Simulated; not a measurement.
Unnamed-code input:

Unnamed-code input:
```yaml
crystal:
  lattice:
    - [1.4404401181, -4.6458417333, 0.0]
    - [1.4404401181, 4.6458417333, 0.0]
    - [0.0, 0.0, 3.9695982788]
  atoms:
    - { symbol: Ti, position: [0.8569209341, 0.1430790659, 0.75] }
    - { symbol: Ti, position: [0.1430790659, 0.8569209341, 0.25] }
    - { symbol: Ni, position: [0.5849202977, 0.4150797023, 0.75] }
    - { symbol: Ni, position: [0.4150797023, 0.5849202977, 0.25] }
kpoints:
  mp_grid: { grid: [15, 15, 10] }
  band_path:
    path:
      - [[0.0, 0.0, 0.0], [-0.5, 0.5, 0.0], [-0.2740326468, 0.7259673532, 0.0]]  # Γ-Y-C_0
      - [[0.2740326468, 0.2740326468, 0.0], [0.0, 0.0, 0.0], [0.0, 0.0, 0.5], [0.2740326468, 0.2740326468, 0.5]]  # Σ_0-Γ-Z-A_0
      - [[-0.2740326468, 0.7259673532, 0.5], [-0.5, 0.5, 0.5], [-0.5, 0.5, 0.0]]  # E_0-T-Y
      - [[0.0, 0.0, 0.0], [0.0, 0.5, 0.0], [0.0, 0.5, 0.5], [0.0, 0.0, 0.5], [-0.5, 0.5, 0.5]]  # Γ-S-R-Z-T
    npoints: 10
basis: { xc_grid: 2 }
hamiltonian:
  xc: pbesol
  pseudopotentials: { paw: { folder: ./paw }, kind: paw }
scf:
  n_extra_bands: 8
  convergence: { dr2_threshold: 0.0000000001 }
  occupations: { method: gaussian, width: 0.1 }
checkpoint: { write: metal.run }
output:
  forces: true
  stress: true
  eigenvalues: true
  cutoff_correction: 700 eV
  dos:
    e_range: [-15.0, 12.0]
    de: 0.05
    nscf_kmesh: { grid: [22, 22, 16] }
    projected: { site_lists: { cell: [Ni, Ti] } }
```

Output (shortened):

```
Pseudopotentials: kind: paw
Pseudopotential: Ti, paw, valence charge 12
Pseudopotential: Ni, paw, valence charge 18
Functional definition: PBEsol
Crystal: 4 atoms, lattice volume = 53.130 Å³
Basis set: ecut = 420 eV, 1055 PW (Γ), exchange–correlation on 72×72×54 points (8 copies of the dense FFT grid, shifted against one another)
Bands: 38, of which v1, the nominal top of the filled ones, is band 30 counted from 1 (29 counted from 0)
Symmetry: 8 space group operations
Space group: Cmcm (ITA 63), of the structure as read, at distance tolerance 3.8e-5 Å
k-points: 384 of 2250
PAW frozen core: Ti, regenerated for the run's functional, and the local potential with it
PAW frozen core: Ni, regenerated for the run's functional, and the local potential with it
Initial density: superposition of atomic densities (chi_scale 0.1, normalization cell, long waves kept (reshape's long-wave potential 0.00 eV rms))
Initial wavefunctions: pseudopotential atomic-orbital guess
Eigensolver: davidson
Functional: x = pbesol(κ = 0.804, μ = 0.12345679012345678), c = pbesol(β = 0.046)
SCF iter   1: F=—  HF=-16560.166707 eV  |F-HF|=—  |Δ(HF+E_count)|=         —  Δρ=8.61e-2  dr2=2.57e0  ethr=3.10e-3  ⟨swp⟩=3.9  Hψ=45268  notcnv=0
all-band conjugate gradients solve this SCF's bands
preconditioner: auto → Kerker (q_TF=auto, 2.784 Å⁻¹)
SCF iter   2: F=—  HF=-16559.559227 eV  |F-HF|=—  |Δ(HF+E_count)|=   6.07e-1  Δρ=2.83e-2  dr2=5.49e-1  ethr=3.10e-3  ⟨swp⟩=2.0  Hψ=24166  notcnv=0  defer=738
SCF iter   3: F=—  HF=-16559.466591 eV  |F-HF|=—  |Δ(HF+E_count)|=   9.26e-2  Δρ=1.77e-2  dr2=2.18e-1  ethr=9.16e-4  ⟨swp⟩=2.0  Hψ=16700  notcnv=0  defer=738
SCF iter   4: F=—  HF=-16559.441988 eV  |F-HF|=—  |Δ(HF+E_count)|=   2.46e-2  Δρ=7.72e-3  dr2=2.77e-2  ethr=3.63e-4  ⟨swp⟩=2.0  Hψ=21236  notcnv=0  defer=738
SCF iter   5: F=—  HF=-16559.439753 eV  |F-HF|=—  |Δ(HF+E_count)|=   2.23e-3  Δρ=9.43e-4  dr2=2.87e-4  ethr=4.61e-5  ⟨swp⟩=1.8  Hψ=15802  notcnv=0  defer=738
SCF iter   6: F=—  HF=-16559.439821 eV  |F-HF|=—  |Δ(HF+E_count)|=   6.74e-5  Δρ=2.93e-4  dr2=3.55e-5  ethr=4.79e-7  ⟨swp⟩=2.1  Hψ=25233  notcnv=0  defer=734
SCF iter   7: F=—  HF=-16559.439797 eV  |F-HF|=—  |Δ(HF+E_count)|=   2.38e-5  Δρ=8.39e-5  dr2=4.52e-6  ethr=5.91e-8  ⟨swp⟩=2.0  Hψ=19093  notcnv=0  defer=734
SCF iter   8: F=—  HF=-16559.439801 eV  |F-HF|=—  |Δ(HF+E_count)|=   4.22e-6  Δρ=2.35e-5  dr2=3.03e-7  ethr=7.53e-9  ⟨swp⟩=2.1  Hψ=21093  notcnv=0  defer=734
SCF iter  11: F=-16559.439801 eV  HF=-16559.439801 eV  |F-HF|=7.28e-11  |Δ(HF+E_count)|=  2.44e-10  Δρ=3.18e-7  dr2=5.62e-11  ethr=1.00e-12  ⟨swp⟩=8.2  Hψ=62034  notcnv=0
SCF 1 converged in 11 iterations: F = -16559.439801 eV  dr2 = 5.62e-11
NSCF: frozen V_eff on 114 k-points
NSCF: frozen V_eff on 1197 k-points
SCF converged after 11 iterations
Free energy (F): -16559.439801 eV
Harris-Foulkes:  -16559.439801 eV  (|F-HF|=7.28e-11)
Internal energy: -16559.429433 eV  (E = F + TS)
E sigma→0 (E₀):  -16559.434617 eV
Entropy (-TS):   -0.010368 eV (-2.592 meV/atom)
Estimated correction to a cutoff of 700 eV: -0.010778 eV
Fermi energy:    16.166994 eV
--- Per-component energies (eV) ---
  E_band       = -907.233809
  E_kinetic    = 1246.236799
  E_local      = -8138.783448  (includes V_loc(G=0)·N_el)
  E_nonlocal   = -109.977666
  E_hartree    = 4108.348712
  E_xc         = -457.623988
  E_vxc        = -584.437694  (∫ρ·V_xc dr)
  E_paw        = -5275.811185  (= ΣΔE_a)
  E_vpaw       = -1536.970872  (= ΣTr[D̂ρ^β])
  E_aug_tail   = 0.001657  (compensation charges beyond the density's cutoff)
  E_ewald      = -7932.493663
  E_core_change = 0.673348  (= ΣΔE_core)
  E_smearing   = -0.010368  (= −TS)
  E_closure    = 0.000000  (closes the sum)
  Σ components = -16559.439801   (vs F -16559.439801, Δ=0.00e0)
  [band-id]    e_kinetic+e_local+e_nonlocal+2·e_hartree+e_vxc+e_vpaw+e_augmentation_tail = -907.233798   (vs E_band -907.233809, Δ=1.09e-5)
--- Forces (eV/Å), atoms counted from 1 ---
  atom   1  Ti     0.00000000    -0.00018433     0.00000000
  atom   2  Ti     0.00000000     0.00018433     0.00000000
  atom   3  Ni     0.00000000     0.00082890     0.00000000
  atom   4  Ni     0.00000000    -0.00082890     0.00000000
  max |Σ_I F_I| component: 0.00e0 eV/Å
--- Stress (GPa, compression-positive) ---
       -0.001059       0.000000       0.000000
        0.000000       0.014675       0.000000
        0.000000       0.000000       0.003234
  P = ⅓ Tr σ = 0.0056 GPa (0.056 kbar)
  The stress holds the Pulay correction. Without it, at fixed plane waves, as pw.x and ABINIT print it: P = -0.0558 GPa
  The stress includes an estimate of the error left by incomplete SCF convergence (largest component 0.0002 GPa).
--- Band table (eV; the first three rows and the last of 384) ---
  k-point 0: bands = ["-87.1951", "-87.1860", "-47.8032", "-47.7476", "-47.7452", "-47.7132", "-47.6676", "-47.6588", "-40.5636", "-40.5236", "-17.0046", "-16.9653", "-16.8615", "-16.7849", "-16.7537", "-16.7170", "8.3534", "11.9270", "12.2826", "12.3369", "12.5393", "13.5096", "13.8339", "14.0443", "14.0810", "14.2352", "14.4385", "14.4688", "15.5142", "16.2950", "16.6616", "16.7307", "17.7880", "17.9346", "18.2061", "18.5734", "18.6148", "18.9982"]
  k-point 1: bands = ["-87.1948", "-87.1862", "-47.8027", "-47.7550", "-47.7385", "-47.7132", "-47.6674", "-47.6590", "-40.5623", "-40.5243", "-17.0042", "-16.9623", "-16.8658", "-16.7883", "-16.7530", "-16.7181", "8.4646", "11.9152", "12.1169", "12.5784", "12.6169", "13.5451", "13.7585", "13.9412", "14.2249", "14.2431", "14.3066", "14.4265", "15.7256", "16.1285", "16.6388", "16.6693", "17.6310", "17.9395", "17.9918", "18.6879", "18.7165", "18.9398"]
  k-point 2: bands = ["-87.1942", "-87.1868", "-47.8011", "-47.7639", "-47.7316", "-47.7134", "-47.6667", "-47.6596", "-40.5588", "-40.5264", "-17.0024", "-16.9551", "-16.8759", "-16.7980", "-16.7508", "-16.7212", "8.7910", "11.8428", "12.0732", "12.6821", "12.9750", "13.4985", "13.6435", "13.8723", "14.1226", "14.2914", "14.3966", "14.3985", "15.6072", "16.0751", "16.5081", "16.5693", "17.4241", "17.6576", "17.9304", "18.6547", "18.8665", "18.8832"]
  k-point 383: bands = ["-87.1905", "-87.1905", "-47.7888", "-47.7888", "-47.7174", "-47.7174", "-47.6632", "-47.6632", "-40.5393", "-40.5393", "-17.0296", "-17.0296", "-16.8069", "-16.8069", "-16.7368", "-16.7368", "11.5143", "11.5143", "12.4011", "12.4011", "13.1886", "13.1886", "13.4976", "13.4976", "13.7607", "13.7607", "14.4169", "14.4169", "14.9087", "14.9087", "16.5388", "16.5388", "17.6090", "17.6090", "17.9102", "17.9102", "18.6679", "18.6679"]
  band table: 38 of 38 bands, residual norms ≤ 1.0e-3 eV
```

Cost: about 2.7 core-minutes (a rough figure) on shared cores.

The start of the workflow was typed in or built on a structure type; neither database checked (COD, Materials Project) lists it. COD files the formula under space group No. 11, 147, so this cell is another polymorph or a model. Its standing as an ambient phase is unchecked. The PBEsol relaxation kept the symmetry of its start; whether a distortion lowers the energy is not shown. No spin polarisation was allowed. Axis ratios of metals converge slowly with the k-mesh, so a and c are less sure than the volume.

Potentials: the earlier of the program's two PAW sets. The files were generated under PBE; for other functionals the program regenerates the frozen cores, and for LDA and PBEsol the local potential too.

The unnamed code is a plane-wave DFT program.
